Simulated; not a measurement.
Here is the system:

MoIr3 (Cu3Au type, Pm-3m), a = b = c = 3.847 Å, α = β = γ = 90.00°.

This is the PBEsol-relaxed structure.

Q: All from PBEsol in a plane-wave PAW code, unless another level is named. Give the Poisson's ratio.

A: 0.24.

Q: And the elastic constants (relaxed ions, GPa)?

A: C11 = 613, C12 = 245, C44 = 275.

The cell is a constructed one: a structure type filled with these elements; neither database checked (COD, Materials Project) lists it. COD files the formula under space group No. 194. Its standing as an ambient phase is unchecked. Symmetry was held in the PBEsol relaxation; its stability against distortions is not shown here. No spin polarisation was allowed. As this level gives no gap, shear constants depend on the k-mesh and smearing (Fermi–Dirac, 0.1 eV here). Spin–orbit coupling is left out wherever it is not named.

Potentials: the earlier of the program's two PAW sets. The files were generated under PBE; for other functionals the program regenerates the frozen cores, and for LDA and PBEsol the local potential too.
